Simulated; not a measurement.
Problem. SrO₂ (MoSi2 or CaC2 type, space group No. 139) is relaxed with PBE (plane waves, PAW). What lattice parameters of the conventional cell result?

Solution. a = 3.563 Å, c = 6.818 Å.

Problem. Give the free coordinates with the occupied sites.

Solution. In one choice of origin and axes:

```csv
atom,site,symmetry,x,y,z
Sr,2a,4/mmm,0.0000,0.0000,0.0000
O,4e,4mm,0.0000,0.0000,0.3898
```

Problem. Is it a metal or does it have a gap at this level?

Solution. A gap of 2.99 eV, indirect.

Space group I4/mmm (MoSi2 or CaC2 type). The workflow started from a Materials Project entry (that database holds measured and hypothetical structures alike); the Crystallography Open Database files this formula in space group No. 139, but the cells were not matched. Its standing as an ambient phase is unchecked. Symmetry was held in the PBE relaxation; whether a distortion lowers the energy is not shown. Scalar-relativistic: spin–orbit coupling is off unless named, which matters more the heavier the elements.

Potentials: the later of the program's two PAW sets.
